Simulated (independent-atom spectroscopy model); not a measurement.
Ion backscattering of AlVW₂O₈

Material: AlVW₂O₈, density 7.261 g/cm³ (from a DFT-relaxed cell). Calculated for a thin film: kinematic factor at the mean atomic weight, Rutherford cross section in the laboratory frame with L'Ecuyer screening, area = atoms × cross section. Energy loss, isotope splitting and nuclear resonances are left out, resolution is ideal, and atoms about as light as the ion give no peak.

Conditions: 0.1 MeV ¹H ions, scattering angle 150°.

```
energy (keV)  assignment  relative intensity  kinematic factor  cross section (b/sr)
        79.0           O                 5.4            0.7903                  9.38
        87.0          Al                 1.8            0.8699                  24.7
        92.9           V                 5.5            0.9289                  76.1
        98.0           W               100.0            0.9798                   690
```

Q: How do the shares of the listed intensity compare with the atomic fractions?

A: W: 88.7 % of the intensity, 16.7 % of the atoms; V: 4.9 % of the intensity, 8.3 % of the atoms; O: 4.8 % of the intensity, 66.7 % of the atoms; Al: 1.6 % of the intensity, 8.3 % of the atoms. The Rutherford cross section grows roughly as Z².
